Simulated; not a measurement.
Starting cell, VO₂ (rutile):

```xyz
6
Lattice="4.5836 0.0000 0.0000 0.0000 4.5836 0.0000 0.0000 0.0000 2.8386" Properties=species:S:1:pos:R:3 pbc="T T T"
V      0.0000     0.0000     0.0000
V      2.2918     2.2918     1.4193
O      1.3752     1.3752     0.0000
O      3.6670     0.9166     1.4193
O      0.9166     3.6670     1.4193
O      3.2084     3.2084     0.0000
```

Scan: atom 5 (O, nearest neighbour V at 1.922 Å; its periodic images, 2.8 Å or more away, move with it) is displaced along Cartesian [110], direction (0.707, 0.707, 0.000) in Cartesian axes, by s. The other atoms stay.

The numbers are results of PBE (plane waves to 420 eV, PAW, scalar-relativistic), not measurements. k mesh 8×8×13 (Γ-centred), Fermi-Dirac smearing 0.05 eV. E stands for the smeared free energy. With partly filled bands, energies and forces of such displacements shift with the k mesh and the smearing. Relaxed VO2 ends ferromagnetic. This is a high-temperature form of VO2. VO2 is run spin-polarised and with no Hubbard U. VO2 was relaxed with its symmetry unable to fall. Other magnetic orders were not checked, so this need not be the ground state. ΔE is measured from the undisplaced structure. The last digit holds for this mesh only.

```csv
s (Å),ΔE (meV/cell)
-0.380,451.0
-0.304,withheld
-0.228,160.7
-0.152,71.0
-0.076,17.7
0.000,0.0
0.076,17.7
0.152,71.0
0.228,160.7
0.304,withheld
0.380,451.0
```

Fit an even polynomial form (powers 2, 4) to the given rows and predict ΔE at s = 0.304.

Least squares on the 9 given rows: ΔE = (3071)·s² + (364.7)·s⁴, in meV/cell with s in Å; root-mean-square residual 0.09 meV/cell. At 0.304 the fit gives 286.9 meV/cell; the calculation gives 287.3 meV/cell, so the interpolation is off by -0.4 (-0.1 %). The quadratic term alone would give 283.8 meV/cell.

(For displaced atoms, the force is minus the slope of the energy, and its curvature is a force constant, which sets phonon frequencies.)
